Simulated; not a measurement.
KScS$_{2}$O$_{8}$:
```xyz
12
Lattice="4.2427 2.6481 0.0000 -4.2427 2.6481 0.0000 -0.5567 0.0000 7.9039" Properties=species:S:1:pos:R:3 pbc="T T T"
K     -0.2784     0.0000     3.9520
Sc     0.0000     0.0000     0.0000
S     -1.2515     2.6481     1.6811
S      0.6948     2.6481     6.2228
O     -1.8019     2.6481     3.0175
O      1.2452     2.6481     4.8864
O     -0.3963     3.8525     1.4738
O     -0.1605     1.4437     6.4301
O     -0.1605     3.8525     6.4301
O     -0.3963     1.4437     1.4738
O     -2.2897     2.6481     0.6251
O      1.7330     2.6481     7.2788
```

Relaxed with r²SCAN.

### Question
Give charges and volumes of the independent atoms from Bader basins, the unnamed program at the r²SCAN level (PAW).

### Answer


```csv
atom,Bader charge (e),Bader volume (Å³)
K1,+0.92,20.6
Sc2,+2.23,8.3
S3,+4.12,3.5
O5,-1.42,19.8
O7,-1.43,16.0
O11,-1.42,15.2
```

Space group C2/m. The first step of the workflow began from a Materials Project structure, measured or hypothetical; the Crystallography Open Database copy checked does not list it. Whether it is the stable phase at ambient conditions was not checked. Symmetry was held in the r²SCAN relaxation; its stability against distortions is not shown here. No spin polarisation was allowed.

Potentials: the later of the program's two PAW sets.
